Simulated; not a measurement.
THF on a (100) slab of Na (Im-3m (No. 229)), 4 planes, outer planes Na (top) and Na (bottom), 1 a cell of 66.5 Å², relaxed and still whole (its atoms last):

```
CELL_PARAMETERS angstrom
8.15590 0.00000 0.00000
0.00000 8.15590 0.00000
0.00000 0.00000 26.59952
ATOMIC_POSITIONS crystal
Na 0.25000 0.75000 0.30076
Na 0.25000 0.25000 0.30076
Na 0.75000 0.75000 0.30076
Na 0.75000 0.25000 0.30076
Na 0.50000 0.50000 0.37741
Na 0.50000 0.00000 0.37741
Na 0.00000 0.50000 0.37741
Na 0.00000 0.00000 0.37741
Na 0.74729 0.25096 0.45720
Na 0.74768 0.74921 0.45720
Na 0.25242 0.25070 0.45832
Na 0.25201 0.74954 0.45831
Na 0.99971 0.99973 0.54124
Na 0.99296 0.49896 0.53696
Na 0.50603 0.00058 0.53848
Na 0.50220 0.50173 0.54721
C 0.15687 0.58338 0.67291
C 0.16880 0.39374 0.67320
C 0.34633 0.35893 0.65748
O 0.39803 0.50181 0.63003
C 0.32798 0.63950 0.65622
H 0.06356 0.62527 0.64589
H 0.12437 0.63385 0.70979
H 0.14076 0.34076 0.71008
H 0.08313 0.33995 0.64579
H 0.35943 0.25291 0.63215
H 0.42724 0.34162 0.69037
H 0.32629 0.74343 0.62980
H 0.40650 0.67108 0.68865
```

These are results of DFT PBE+D3(BJ), scalar-relativistic, plane waves, PAW, not measurements. Plane waves to 420 eV, a k mesh through Γ of 3×3×1 on the computed 29-atom cell and Gaussian smearing (0.10 eV); no spin polarisation. A dipole correction removes the field between periodic images along c.

It binds with 0.53 eV a molecule against the clean slab and the free molecule (no zero-point or thermal terms); its shortest contact is O–Na 2.36 Å. Take first-order desorption with no barrier to adsorption, no reaction on the face and an assumed prefactor of 10^13 s⁻¹.

Problem. How long does a molecule stay at 300 K?

Solution. τ = ν⁻¹·exp(E/k_BT) with k_BT = 0.0259 eV: E/k_BT = 20.5, so τ ≈ 8×10^-5 s. At about one hit a site a second (10⁻⁶ mbar) the coverage is near τ × 1 s⁻¹, so a layer needs roughly 1×10^-2 mbar.

Problem. Where does its peak lie in a desorption experiment heated at 1 K/s?

Solution. The peak obeys E/(k_B·T_p²) = (ν/β)·exp(−E/k_BT_p). Solving gives T_p ≈ 194 K (E/k_BT_p = 31.7). An error of 0.1 eV in E moves it by about 37 K, and larger molecules have larger prefactors, which lowers it.

Problem. Is this physisorption or chemisorption?

Solution. The tightest contact, O–Na 2.36 Å, is 1.02 times the sum of covalent radii, and deformation and lateral interaction add up to 0.00 eV. This is chemisorption.

Spin polarisation was left out, and a magnetic state may lie lower.

Wall-clock times, where recorded: PBE+D3(BJ) cell relaxation, 1.2 s; PBE+D3(BJ) single point (3 runs, 13 to 29 atoms), 4.8 to 14 s each; PBE+D3(BJ) relaxation (5 runs, 13 to 29 atoms), 45 s to 6.3 min each. They ran on 4 threads of various Arm Neoverse and Intel Xeon processors. Launch command of the longest: `dft run input.yaml --threads 4 --pin off --max-ram 12288MiB --backend cpu --events-out ev --progress --plain --runs-dir out`. Each time covers all that its run computed. The hosts were shared with other jobs. The program was a development build.
